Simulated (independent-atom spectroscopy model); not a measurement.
## MnSn₂: electron backscattering and penetration

Material: MnSn₂, density 8.103 g/cm³ (from a cell in the Crystallography Open Database). Monte Carlo simulation with 6000 electron tracks, free-atom Dirac elastic cross sections and the Joy-Luo stopping power; no straggling, secondaries or channelling.

Beam tilt 70° from the normal.

```csv
beam (keV),backscatter coefficient,mean exit energy / beam energy,depth holding 99 % of tracks (nm),median deposition depth (nm),radius holding 90 % of exits (nm)
3,0.61,0.79,54,12,33
7,0.62,0.82,190,46,110
20,0.64,0.84,1000,260,590
```

Run: 0.65 s of CPU time on 1 thread of Intel(R) Xeon(R) Processor @ 2.60GHz (shared host), peak memory 0.87 GiB.
